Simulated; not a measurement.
Zn₃N₂:
```
CELL_PARAMETERS angstrom
     -4.85788     4.85788     4.85788
      4.85788    -4.85788     4.85788
      4.85788     4.85788    -4.85788
ATOMIC_POSITIONS crystal
  Zn 0.27671 0.02445 0.04851
  Zn 0.72329 0.97555 0.95149
  Zn 0.47594 0.22820 0.45149
  Zn 0.52406 0.77180 0.54851
  Zn 0.22329 0.27180 0.74774
  Zn 0.77671 0.72820 0.25226
  Zn 0.02406 0.47555 0.75226
  Zn 0.97594 0.52445 0.24774
  Zn 0.04851 0.27671 0.02445
  Zn 0.95149 0.72329 0.97555
  Zn 0.45149 0.47594 0.22820
  Zn 0.54851 0.52406 0.77180
  Zn 0.74774 0.22329 0.27180
  Zn 0.25226 0.77671 0.72820
  Zn 0.75226 0.02406 0.47555
  Zn 0.24774 0.97594 0.52445
  Zn 0.02445 0.04851 0.27671
  Zn 0.97555 0.95149 0.72329
  Zn 0.22820 0.45149 0.47594
  Zn 0.77180 0.54851 0.52406
  Zn 0.27180 0.74774 0.22329
  Zn 0.72820 0.25226 0.77671
  Zn 0.47555 0.75226 0.02406
  Zn 0.52445 0.24774 0.97594
  N  0.72910 0.47910 0.25000
  N  0.27090 0.52090 0.75000
  N  0.77090 0.02090 0.75000
  N  0.22910 0.97910 0.25000
  N  0.25000 0.72910 0.47910
  N  0.75000 0.27090 0.52090
  N  0.75000 0.77090 0.02090
  N  0.25000 0.22910 0.97910
  N  0.47910 0.25000 0.72910
  N  0.52090 0.75000 0.27090
  N  0.02090 0.75000 0.77090
  N  0.97910 0.25000 0.22910
  N  0.50000 0.00000 0.00000
  N  0.50000 0.50000 0.50000
  N  0.00000 0.00000 0.50000
  N  0.00000 0.50000 0.00000
```

Relaxed with r²SCAN. Special points in fractions of this cell's reciprocal vectors: Γ (0.000, 0.000, 0.000); H (0.500, -0.500, 0.500); N (0.000, 0.000, 0.500); P (0.250, 0.250, 0.250).

Q: List the band energies nearest the valence-band maximum at these points for the unnamed program at the r²SCAN level (PAW).

A: In eV from the valence-band maximum; about four levels below and three above (degenerate sets whole), none deeper than 8.9 eV; points with the same levels are listed once.

```csv
k,below,above
Γ,-0.76 -0.76 -0.76 0.00 0.00 0.00,0.12 2.51 2.51
H,-0.75 -0.75 -0.75 -0.64 -0.64,2.95 2.95 2.95
N,-0.74 -0.74 -0.18 -0.18,2.39 2.39 3.58 3.58
P,-0.39 -0.39 -0.39 -0.39,2.57 2.57 2.57 2.57
```

Space group Ia-3 (anti-bixbyite). Symmetry was held in the r²SCAN relaxation.

Potentials: the later of the program's two PAW sets.
